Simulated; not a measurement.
Mg₂BeN₂ in space group I4/mmm (No. 139; Mg on 4e, Be on 2a, N on 4e), r²SCAN (plane waves, PAW). The conduction-band minimum lies at Γ, with 1 equivalent valley. Second derivatives d²E/dk² of the lowest band at one valley (eV·Å²), along Cartesian directions:

```csv
direction,d²E/dk²
[100],37.55
[010],37.55
[001],25.09
[110],37.57
[101],31.33
[011],31.33
```

### Question
Find the principal effective masses, the density-of-states mass and the conductivity mass.

### Answer
Off-diagonal terms follow from H_xy = H[110] − (H_xx + H_yy)/2, and m*/mₑ = 7.620 eV·Å² over each eigenvalue: 0.20, 0.20, 0.30. One valley's DOS mass (m₁m₂m₃)^(1/3) = 0.23, conductivity mass 3/(Σ 1/mᵢ) = 0.23 mₑ.

### Question
What effective density of states Nc follows at 300 K for parabolic valleys?

### Answer
Nc = 2.509e19 × 1 × (0.23)^(3/2) ≈ 2.8e18 cm⁻³.

The start of the workflow was typed in or built on a structure type; neither database checked (COD, Materials Project) lists it. Its standing as an ambient phase is unchecked. The cell was relaxed with r²SCAN under the symmetry of its start; whether a distortion lowers the energy is not shown.

Potentials: the earlier of the program's two PAW sets. The files were generated under PBE; for other functionals the program regenerates the frozen cores, and for LDA and PBEsol the local potential too.

Edges and masses are those of Kohn–Sham bands, whose gap is no quasiparticle gap.
